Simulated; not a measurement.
Ti3C2F2:
```xyz
7
Lattice="3.0564 0.0000 0.0000 -1.5282 2.6469 0.0000 0.0000 0.0000 41.0000" Properties=species:S:1:pos:R:3 pbc="T T F"
F      0.0000     0.0000    16.9128
Ti     0.0000     1.7646    18.1499
C      1.5282     0.8823    19.2122
Ti     0.0000     0.0000    20.5000
C      0.0000     1.7646    21.7878
Ti     1.5282     0.8823    22.8501
F      0.0000     0.0000    24.0872
```
The layer is periodic in x and y and isolated along z.

Relaxed with r²SCAN+D4. Special points in fractions of this cell's reciprocal vectors: Γ (0.000, 0.000, 0.000); M (0.500, 0.000, 0.000); K (0.333, 0.333, 0.000).

### Question
List the band energies nearest the Fermi level at these points for DFT-r²SCAN+D4 with PAW potentials.

### Answer
In eV from the Fermi level; about four levels below and three above (degenerate sets whole), none deeper than 8.9 eV; points with the same levels are listed once.

```
k                          below           above
-  -----------------------------  --------------
Γ        -2.17 -2.17 -0.07 -0.07  0.23 0.71 0.71
M        -3.59 -3.37 -2.49 -2.08  0.87 1.85 1.86
K  -4.44 -4.44 -4.34 -3.50 -3.50  0.81 0.81 1.09
```

Space group P-3m1 (M3X2T2 MXene-type). The layer was typed in or built on a layer type; whether it exists free-standing was not checked. The cell was relaxed with r²SCAN+D4 under the symmetry of its start; its stability against distortions is not shown here. The run is not spin-polarised. Without spin polarisation and U, an open-shell compound can come out a false metal.

Potentials: the later of the program's two PAW sets.
